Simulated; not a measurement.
BN:
```
CELL_PARAMETERS angstrom
      2.16371     1.24926     0.00000
     -2.16371     1.24926     0.00000
     -1.44945     0.00000     3.29010
ATOMIC_POSITIONS crystal
  B  0.00279 0.99721 0.99378
  N  0.33587 0.66413 0.99303
```

Relaxed with r²SCAN+D4. Special points in fractions of this cell's reciprocal vectors: Γ (0.000, 0.000, 0.000); C (0.350, 0.350, 0.000); C2 (-0.350, 0.650, 0.000); Y2 (-0.500, 0.500, 0.000); M2 (-0.500, 0.500, 0.500); D (-0.301, 0.699, 0.500); D2 (0.301, 0.301, 0.500); A (0.000, 0.000, 0.500); L2 (0.000, 0.500, 0.500); V2 (0.000, 0.500, 0.000).

Q: List the band energies nearest the valence-band maximum at these points for DFT-r²SCAN+D4 with PAW potentials.

A: In eV from the valence-band maximum; about four levels below and three above (degenerate sets whole), none deeper than 8.9 eV; … stands for higher levels left out; points with the same levels are listed once.

```csv
k,below,above
Γ,-4.25 -1.37 -1.37,5.64 …
C,-8.26 -7.44 -0.21,5.19 13.05 …
Y2,-4.35 -1.31,4.68 10.58 …
M2,-4.28 -0.62,5.91 10.63 …
D,-8.30 -7.23 -0.51,5.41 13.11 …
A,-6.50 -1.39 -1.39,11.13 …
L2,-4.35 -1.30,4.69 10.57 …
V2,-4.28 -0.63,5.89 10.64 …
```

Space group Cm. The first step of the workflow began from a Materials Project structure, measured or hypothetical; the Crystallography Open Database copy checked does not list it. It is not the usual hexagonal phase (space group No. 194) but a layered form with one BN sheet per cell, close to rhombohedral BN. The cell lies within 0.08 Å of space group R3m, so the lower symmetry may be a remainder of the relaxation. The cell was relaxed with r²SCAN+D4 under the symmetry of its start; whether a distortion lowers the energy is not shown.

Potentials: the later of the program's two PAW sets.
